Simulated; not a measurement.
TiO (rock salt, Fm-3m) at seven volumes, plane-wave PAW r²SCAN, scaled uniformly. One row is withheld.

```
V (Å³/atom)  P (GPa)
-----------  -------
8.773          28.03
9.062          17.13
9.351           7.87
9.640           0.00
9.929              ?
10.219        -12.39
10.508        -17.24
```

Task: Fit the shown pressures and predict the withheld one.

Result: P = (3/2)B₀(x^(7/2) − x^(5/2))[1 + (3/4)(B′ − 4)(x − 1)] with x = (V₀/V)^(2/3). Least squares on the six rows gives V₀ = 9.640 Å³/atom, B₀ = 242 GPa, B′ = 4.39. At V = 9.929, x = 0.9805 and P = -6.70 GPa. The run itself gave -6.70 GPa.

The workflow started from an entry of the Crystallography Open Database (COD), which files this formula under 2 space groups. Its standing as an ambient phase is unchecked. The r²SCAN relaxation kept the symmetry of its start; of distortions, only those at the zone centre were tested. No spin polarisation was allowed.

Potentials: the later of the program's two PAW sets.
